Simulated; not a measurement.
FeSi:
```cif
data_Fe4Si4
_chemical_formula_sum 'Fe4 Si4'
_space_group_name_H-M_alt 'P 1'
_space_group_IT_number 1
_cell_length_a 4.44792
_cell_length_b 4.44792
_cell_length_c 4.44792
_cell_angle_alpha 90.000
_cell_angle_beta 90.000
_cell_angle_gamma 90.000
loop_
_space_group_symop_operation_xyz
  'x, y, z'
loop_
_atom_site_label
_atom_site_type_symbol
_atom_site_fract_x
_atom_site_fract_y
_atom_site_fract_z
_atom_site_occupancy
Fe1 Fe 0.13600 0.13600 0.13600 1
Fe2 Fe 0.36400 0.86400 0.63600 1
Fe3 Fe 0.63600 0.36400 0.86400 1
Fe4 Fe 0.86400 0.63600 0.36400 1
Si1 Si 0.84071 0.84071 0.84071 1
Si2 Si 0.65929 0.15929 0.34071 1
Si3 Si 0.34071 0.65929 0.15929 1
Si4 Si 0.15929 0.34071 0.65929 1
```

Relaxed with PBE.

Decompose the optical modes at the zone centre into irreducible representations, and say which are infrared and Raman allowed.

Point group 23: Γ_opt = 2A + 2E + 5T. Infrared: T. Raman: A, E, T.

Assign frequencies (DFPT, plane-wave PAW PBE; without the LO–TO term).

E 209, T 231, A 239, T 299, T 339, E 340, T 361, A 402, T 464 cm⁻¹.

Space group P2_13. Symmetry was held in the PBE relaxation. The workflow began spin-polarised and lost its moments.

Potentials: the later of the program's two PAW sets.
